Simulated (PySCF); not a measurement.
A molecule has these computed properties:

```
Item                                                                                                 Value
----------------------------------------------------------------------------------------------  ----------
mean static polarisability (M06-2X/def2-TZVPD, PySCF; gas phase, geometry r2SCAN-D4/def2-SVP)   74.2 bohr³
mean static polarisability (ωB97X/def2-TZVPD, PySCF; gas phase, geometry PBE0-D3(BJ)/def2-SVP)  75.8 bohr³
dipole moment (M06-2X/def2-TZVPD, PySCF; gas phase, geometry r2SCAN-D4/def2-SVP)                    0.00 D
dipole moment (ωB97X/def2-TZVPD, PySCF; gas phase, geometry PBE0-D3(BJ)/def2-SVP)                   0.00 D
mean static polarisability (PBE/def2-TZVPD, PySCF; gas phase, geometry PBE0-D3(BJ)/def2-SVP)    83.5 bohr³
dipole moment (PBE/def2-TZVPD, PySCF; gas phase, geometry PBE0-D3(BJ)/def2-SVP)                     0.00 D
```

Q: To which candidate do these values belong?
A. Cl3Ti (SMILES [Cl][Ti]([Cl])[Cl], multiplicity 2)
B. F3Ti (SMILES [F][Ti]([F])[F], multiplicity 2)
C. NTi (SMILES [N]#[Ti], multiplicity 2)
D. ClSi (SMILES [Si]Cl, multiplicity 2)

A: A, Cl3Ti (SMILES [Cl][Ti]([Cl])[Cl], multiplicity 2). The others differ: NTi (SMILES [N]#[Ti], multiplicity 2) has dipole moment 3.47 D (ωB97X/def2-TZVPD, PySCF; gas phase, geometry B3LYP-D3(BJ)/def2-TZVPD); ClSi (SMILES [Si]Cl, multiplicity 2) has dipole moment 0.73 D (PBE/def2-TZVPD, PySCF; gas phase, geometry B3LYP-D3(BJ)/def2-TZVPD) and dipole moment 1.09 D (M06-2X/def2-TZVPD, PySCF; gas phase, geometry B3LYP-D3(BJ)/def2-TZVPD); F3Ti (SMILES [F][Ti]([F])[F], multiplicity 2) has mean static polarisability 31.0 bohr³ (ωB97X/def2-TZVPD, PySCF) and mean static polarisability 37.3 bohr³ (PBE/def2-TZVPD, PySCF; gas phase, geometry B3LYP-D3(BJ)/def2-SVP).
